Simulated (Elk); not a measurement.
# DyZn (Pm-3m): Kerr rotation and ellipticity

```yaml
crystal:
  lattice:
    - [3.54501, 0.00000, 0.00000]
    - [0.00000, 3.54501, 0.00000]
    - [0.00000, 0.00000, 3.54501]
  atoms:
    - { symbol: Dy, position: [0.00000, 0.00000, 0.00000] }
    - { symbol: Zn, position: [0.50000, 0.50000, 0.50000] }
```

The source of the geometry is a structure from the Materials Project; atoms and cell stay fixed.

Settings: LDA, 8×8×8 k mesh, Fermi–Dirac smearing of 0.05 eV. Elk is version 11.2.3 with local patches, all-electron APW+lo. Site moments are integrated in spheres about the atoms. Seed fields start moments on Dy1↑.

Spin–orbit coupling is on, with moments along z. The ground state is converged again, to looser thresholds, on a 12×12×12 mesh, where the moments are read and the optical conductivity of independent particles is summed with a Lorentzian width of 0.2 eV and a Drude term of the same width. θ + iε = −σxy/(σxx √(1 + 4πiσxx/ω)) for light along z, polarised along x, and the spin magnetisation along +z, which has the majority spins' angular momentum along −z.

Site moments (μB): Dy1 4.51, Zn2 -0.02. Cell moment 4.52 μB. Orbital moments in the spheres (μB, signed like the spin moments): Dy1 +3.785, Zn2 -0.004.

Where is the Kerr rotation largest under 7 eV, and what does the spectrum look like?

-0.78° at 0.9 eV.
```tsv
ħω (eV)	rotation θ (°)	ellipticity ε (°)	Re σxx (10¹⁵ s⁻¹)	ω Im σxy (10³⁰ s⁻²)
0.30	-0.269	+0.328	6.60	+0.212
0.50	-0.525	+0.318	5.27	+0.391
0.70	-0.709	+0.182	4.89	+0.525
0.90	-0.782	-0.042	4.71	+0.651
1.10	-0.676	-0.247	4.44	+0.602
1.30	-0.497	-0.222	4.15	+0.438
1.50	-0.588	-0.246	4.22	+0.555
1.70	-0.484	-0.376	4.39	+0.568
1.90	-0.366	-0.377	4.27	+0.456
2.10	-0.286	-0.342	4.07	+0.362
2.29	-0.309	-0.305	4.05	+0.390
2.49	-0.258	-0.408	3.96	+0.373
2.69	-0.039	-0.352	4.04	+0.152
2.89	-0.048	-0.157	4.03	+0.107
3.09	-0.178	-0.158	4.39	+0.291
3.29	-0.109	-0.250	4.33	+0.220
3.49	+0.036	-0.136	4.15	-0.034
3.69	-0.068	-0.001	3.69	+0.087
3.89	-0.081	-0.012	3.66	+0.102
4.09	-0.118	+0.115	3.84	+0.142
4.29	-0.331	+0.072	3.82	+0.472
4.49	-0.348	-0.128	3.60	+0.481
4.69	-0.123	-0.185	3.54	+0.159
4.89	-0.107	+0.015	3.38	+0.154
5.09	-0.267	+0.001	3.16	+0.362
5.29	-0.182	-0.103	2.88	+0.192
5.49	-0.173	+0.029	2.70	+0.206
5.69	-0.287	-0.051	2.64	+0.307
5.89	-0.153	-0.186	2.60	+0.128
6.09	+0.015	-0.030	2.65	-0.024
6.29	-0.026	+0.235	2.38	+0.083
6.49	-0.315	+0.290	2.52	+0.342
6.68	-0.498	+0.100	2.76	+0.576
6.88	-0.429	-0.062	2.93	+0.553
```

Elk makes no search for lower states. An unnamed-code run of the same cell ends with similar spin moments, but no second code checked the orbital moments or the optical spectrum, which moves with the basis, the empty states and the mesh. Without U a semilocal functional puts the f levels too near the Fermi level, which can change moments and the order of magnetic states; site and cell moments are spin moments. With open f shells a run can end in a state that isn't the lowest. Elk adds the coupling by second variation, which makes splittings of heavy p states low. The state reached may lie above the lowest one, so it isn't offered as the ground state. The magnetic state is the one that this cell and start allow. It needn't be the compound's measured order, which may need a larger cell or be absent.

The Elk run behind this (2 atoms in its input) took 7.7 min (wall time) on 2 threads of Arm Neoverse V2. The command was `OMP_NUM_THREADS=2 elk`. The host was shared with other jobs.
